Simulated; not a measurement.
A run. Input:

Input:
```yaml
crystal:
  lattice:
    - [6.5705007317, 1.5875115824, 0.0]
    - [-6.5705007317, 1.5875115824, 0.0]
    - [-2.1987999241, 0.0, 5.2312326062]
  atoms:
    - { symbol: S, position: [0.8581017142, 0.1418982858, 0.1770970347] }
    - { symbol: S, position: [0.3925707889, 0.6074292111, 0.7105370728] }
    - { symbol: S, position: [0.6074292111, 0.3925707889, 0.2894629272] }
    - { symbol: S, position: [0.1418982858, 0.8581017142, 0.8229029653] }
    - { symbol: W, position: [0.2436401823, 0.7563598177, 0.2952591356] }
    - { symbol: W, position: [0.7563598177, 0.2436401823, 0.7047408644] }
kpoints:
  mp_grid: { grid: [13, 13, 8] }
basis: { xc_grid: 2 }
hamiltonian:
  xc: pbesol
  pseudopotentials: { kind: paw }
scf:
  occupations: { method: gaussian, width: 0.05 }
relax:
  f_tol: 0.002
  max_steps: 60
  cell: { stress_tol: 0.015 }
output: { eigenvalues: true }
```

Output (shortened):

```
basis.fft_grid_basis auto: the FFT boxes are laid along the combinations [[1, 1, 0], [0, 1, 0], [0, 0, 1]] of the cell's own vectors, 3.175, 6.760 and 5.675 Å …
Pseudopotential: S, paw, valence charge 6
Pseudopotential: W, paw, valence charge 14
Functional definition: PBEsol
Crystal: 6 atoms, lattice volume = 109.131 Å³
Basis set: ecut = 420 eV, 2157 PW (Γ), FFT grids on a1+a2, a2, a3, exchange–correlation on 48×96×80 points (8 copies of the dense FFT grid, shifted against one another)
Bands: 32, of which v1, the nominal top of the filled ones, is band 26 counted from 1 (25 counted from 0)
Symmetry: 4 space group operations
Space group: C2/m (ITA 12), of the structure as read, at distance tolerance 4.8e-5 Å
k-points: 371 of 1352
SCF 1 converged in 7 iterations: F = -24057.016508 eV  dr2 = 9.15e-9
relax step   1: F+E_penalty+E_count = -24057.01650850 eV  Δ(F+E_penalty+E_count) = +0.000e0 eV  max|allowed force component| = 4.911e-2 eV/Å  Δτ_max = 0.0000 Å  P = +0.060 GPa  Ω = 109.131 Å³  (7 SCF iters, dr2 threshold 1.00e-7 eV, accepted)
Crystal: 6 atoms, lattice volume = 109.843 Å³
Basis set: ecut = 420 eV, 2167 PW (Γ), FFT grids on a1+a2, a2, a3, exchange–correlation on 48×96×80 points (8 copies of the dense FFT grid, shifted against one another)
SCF 2 converged in 5 iterations: F = -24057.016056 eV  dr2 = 9.92e-8
relax step   2: F+E_penalty+E_count = -24057.01605631 eV  Δ(F+E_penalty+E_count) = +4.522e-4 eV  max|allowed force component| = 8.560e-2 eV/Å  Δτ_max = 0.0089 Å  P = -0.304 GPa  Ω = 109.843 Å³  energy of the carried Pulay correction = -1.079e-4 eV  (5 SCF …
Crystal: 6 atoms, lattice volume = 109.211 Å³
Basis set: ecut = 420 eV, 2163 PW (Γ), FFT grids on a1+a2, a2, a3, exchange–correlation on 48×96×80 points (8 copies of the dense FFT grid, shifted against one another)
SCF 3 converged in 9 iterations: F = -24057.017555 eV  dr2 = 2.56e-13
relax step   3: F+E_penalty+E_count = -24057.01755518 eV  Δ(F+E_penalty+E_count) = -1.047e-3 eV  max|allowed force component| = 9.438e-3 eV/Å  Δτ_max = 0.0021 Å  P = +0.028 GPa  Ω = 109.211 Å³  energy of the carried Pulay correction = -1.208e-5 eV  (9 SCF iters, accepted)
Crystal: 6 atoms, lattice volume = 109.097 Å³
Basis set: ecut = 420 eV, 2159 PW (Γ), FFT grids on a1+a2, a2, a3, exchange–correlation on 48×96×80 points (8 copies of the dense FFT grid, shifted against one another)
SCF 4 converged in 5 iterations: F = -24057.017682 eV  dr2 = 4.13e-9
relax step   4: F+E_penalty+E_count = -24057.01768184 eV  Δ(F+E_penalty+E_count) = -1.267e-4 eV  max|allowed force component| = 9.663e-3 eV/Å  Δτ_max = 0.0034 Å  P = -0.059 GPa  Ω = 109.097 Å³  energy of the carried Pulay correction = +5.274e-6 eV  (5 SCF …
Crystal: 6 atoms, lattice volume = 108.864 Å³
Basis set: ecut = 420 eV, 2155 PW (Γ), FFT grids on a1+a2, a2, a3, exchange–correlation on 48×96×80 points (8 copies of the dense FFT grid, shifted against one another)
SCF 5 converged in 6 iterations: F = -24057.017805 eV  dr2 = 4.79e-10
relax step   5: F+E_penalty+E_count = -24057.01780478 eV  Δ(F+E_penalty+E_count) = -1.229e-4 eV  max|allowed force component| = 4.748e-3 eV/Å  Δτ_max = 0.0051 Å  P = -0.034 GPa  Ω = 108.864 Å³  energy of the carried Pulay correction = +4.078e-5 eV  (6 SCF …
Crystal: 6 atoms, lattice volume = 108.906 Å³
SCF 6 converged in 5 iterations: F = -24057.017820 eV  dr2 = 7.77e-10
relax step   6: F+E_penalty+E_count = -24057.01782028 eV  Δ(F+E_penalty+E_count) = -1.550e-5 eV  max|allowed force component| = 3.286e-3 eV/Å  Δτ_max = 0.0023 Å  P = -0.027 GPa  Ω = 108.906 Å³  energy of the carried Pulay correction = +3.437e-5 eV  (5 SCF …
Crystal: 6 atoms, lattice volume = 108.872 Å³
SCF 7 converged in 5 iterations: F = -24057.017835 eV  dr2 = 7.73e-10
relax step   7: F+E_penalty+E_count = -24057.01783502 eV  Δ(F+E_penalty+E_count) = -1.474e-5 eV  max|allowed force component| = 9.254e-4 eV/Å  Δτ_max = 0.0022 Å  P = +0.002 GPa  Ω = 108.872 Å³  energy of the carried Pulay correction = +3.955e-5 eV  (5 SCF …
Crystal: 6 atoms, lattice volume = 108.872 Å³
Basis set: ecut = 420 eV, 2155 PW (Γ), FFT grids on a1+a2, a2, a3, exchange–correlation on 48×90×80 points (8 copies of the dense FFT grid, shifted against one another)
SCF 8 converged in 6 iterations: F = -24057.017797 eV  dr2 = 6.96e-13
relax step   8: F+E_penalty+E_count = -24057.01779659 eV  Δ(F+E_penalty+E_count) = +3.842e-5 eV  max|allowed force component| = 9.209e-4 eV/Å  Δτ_max = 0.0000 Å  P = +0.002 GPa  Ω = 108.872 Å³  stress off target by 6.22e-3 GPa  SCF on the basis re-selected at …
SCF converged after 6 iterations
Free energy (F): -24057.017797 eV
Harris-Foulkes:  -24057.017797 eV  (|F-HF|=7.28e-12)
Internal energy: -24057.015422 eV  (E = F + TS)
E sigma→0 (E₀):  -24057.016609 eV
Entropy (-TS):   -0.002374 eV (-0.396 meV/atom)
Fermi energy:    10.820837 eV
--- Per-component energies (eV) ---
  E_band       = -395.261081
  E_kinetic    = 1331.926448
  E_local      = -3550.750720  (includes V_loc(G=0)·N_el)
  E_nonlocal   = 121.046380
  E_hartree    = 1402.935014
  E_xc         = -916.307988
  E_vxc        = -828.566887  (∫ρ·V_xc dr)
  E_paw        = -19209.052918  (= ΣΔE_a)
  E_vpaw       = -274.786238  (= ΣTr[D̂ρ^β])
  E_aug_tail   = -0.000124  (compensation charges beyond the density's cutoff)
  E_ewald      = -3237.502896
  E_core_change = 0.691382  (= ΣΔE_core)
  E_smearing   = -0.002374  (= −TS)
  E_closure    = 0.000000  (closes the sum)
  Σ components = -24057.017797   (vs F -24057.017797, Δ=0.00e0)
--- Forces (eV/Å), atoms counted from 1 ---
  atom   1  S      0.00022255     0.00000000    -0.00048427
  atom   2  S      0.00007208     0.00000000    -0.00060176
  atom   3  S     -0.00007208     0.00000000     0.00060176
  atom   4  S     -0.00022255     0.00000000     0.00048427
  atom   5  W      0.00092086     0.00000000     0.00015503
  atom   6  W     -0.00092086     0.00000000    -0.00015503
  max |Σ_I F_I| component: 0.0 eV/Å
--- Stress (GPa, compression-positive) ---
        0.001103       0.000000      -0.004500
        0.000000       0.001452       0.000000
       -0.004500       0.000000       0.002263
  P = ⅓ Tr σ = 0.0016 GPa (0.016 kbar)
--- Band table (eV; the first three rows and the last of 371) ---
  k-point 0: bands = ["-63.3109", "-63.2571", "-27.8560", "-27.6540", "-27.6226", "-27.4603", "-27.4389", "-27.2502", "-4.1529", "-2.4857", "-1.8475", "-1.6285", "3.9305", "3.9916", "5.4910", "5.9708", "7.0005", "7.1254", "7.5912", "8.5342", "8.9033", …
  k-point 1: bands = ["-63.3108", "-63.2572", "-27.8516", "-27.6534", "-27.6225", "-27.4610", "-27.4396", "-27.2545", "-4.0847", "-2.5153", "-1.9036", "-1.6606", "3.8161", "4.2807", "5.3146", "6.2638", "7.0176", "7.1765", "7.4438", "8.4235", "8.9057", …
  k-point 2: bands = ["-63.3106", "-63.2575", "-27.8404", "-27.6519", "-27.6225", "-27.4626", "-27.4411", "-27.2652", "-3.8867", "-2.6192", "-2.0739", "-1.7035", "3.9182", "4.5057", "5.3920", "6.3983", "7.0692", "7.2333", "7.3025", "8.3082", "8.8644", …
  k-point 370: bands = ["-63.3108", "-63.2572", "-27.8516", "-27.6534", "-27.6226", "-27.4610", "-27.4395", "-27.2545", "-3.8530", "-2.7116", "-1.9782", "-1.8549", "4.0587", "5.0895", "5.6364", "6.1693", "7.0592", "7.0900", "7.2150", "7.5899", "8.2309", …
--- Relaxed structure (7 steps of the walk, 6 accepted, 1 SCFs on fresh bases) ---
  F+E_penalty+E_count = -24057.01779659 eV   max|allowed force component| = 9.209e-4 eV/Å   (the final SCF, on the basis selected at the relaxed cell)
  cell:  # Å, volume = 108.8718 Å³
    - [6.514955607462477, 1.5930201949191112, 0.0038658403304158455]
    - [-6.514955607462477, 1.5930201949191112, -0.0038658403304158437]
    - [-2.1771340373194663, 2.7892315366460482e-18, 5.243794188309089]
  atoms:
    - { symbol: S, position: [0.8582741408254954, 0.14172585917450473, 0.17583345159836147] }
    - { symbol: S, position: [0.3930390549478956, 0.6069609450521044, 0.7090521545724595] }
    - { symbol: S, position: [0.6069609450521043, 0.39303905494789565, 0.2909478454275406] }
    - { symbol: S, position: [0.14172585917450475, 0.8582741408254952, 0.8241665484016384] }
    - { symbol: W, position: [0.24373808669059965, 0.7562619133094003, 0.2952981514771674] }
    - { symbol: W, position: [0.7562619133094004, 0.2437380866905996, 0.7047018485228328] }
```

Cost: very roughly 8 core-minutes on shared cores.

The start of the workflow was typed in or built on a structure type; neither database checked (COD, Materials Project) lists it. It is not the phase usual at ambient conditions (space group No. 194). The PBEsol relaxation kept the symmetry of its start; whether a distortion lowers the energy is not shown. The run is not spin-polarised. A crystal of weakly bound layers computed without a dispersion correction: the cell and the soft elastic constants depend strongly on that. Scalar-relativistic: spin–orbit coupling is off unless named, which matters more the heavier the elements.

Potentials: the later of the program's two PAW sets.

The program is a plane-wave DFT code.
